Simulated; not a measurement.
**Si2Bi2Te: balancing the decomposition**

Level of theory: DFT PBE, scalar-relativistic, plane waves, PAW. All cells share a 420 eV cutoff and Γ-centred k meshes spaced at most about 0.3 Å⁻¹ (about 0.25 or finer for metals, 2π included). No spin polarisation.

Energies over the elements count from the elements' standard structures at the same level, with no fitted energy shifts.

All energies are static (0 K, no zero-point motion). Spin–orbit coupling, which can matter for Bi and Te, is left out. The reference form of Te is held partly by dispersion forces, which this level lacks.

A trial structure of Si2Bi2Te (reached from: Ho2SO2 type (P-3m1); relaxed: space group P-3m1 (No. 164), a = 3.890 Å, c = 10.146 Å) has a formation energy of 0.234 eV/atom. It holds Si–Si nets (shortest 2.45 Å). At its composition the lowest mixture among the elements and 8 reference phases computed alike (others may be missing) consists of these:

```tsv
phase	source	ΔE_f (eV/atom)
Si (solid)	element	-0.001
Bi (solid)	element	-0.002
Bi4Te3 (R-3m)	COD	-0.174
```

The lowest database cells of Si (-0.001) and Bi (-0.002) lie slightly below the reference, hence the non-zero entries.

Task: Write the balanced decomposition and find its energy per atom, per formula unit and per mole of formula units.

Result: Balancing Si, Bi and Te gives 3 Si2Bi2Te → 6 Si + 2 Bi + Bi4Te3. The left side holds 15 atoms, and the products take 6/15 (Si), 2/15 (Bi) and 7/15 (Bi4Te3) of them. The mixture therefore lies at 6/15 × (-0.001) + 2/15 × (-0.002) + 7/15 × (-0.174) = -0.082 eV/atom. The reaction energy is -0.082 − (0.234) = -0.316 eV/atom. Times 5 atoms that is -1.580 eV per Si2Bi2Te, and times 96.485 it is -152 kJ per mole of Si2Bi2Te. Decomposition is downhill, so the trial structure is unstable against this mixture.
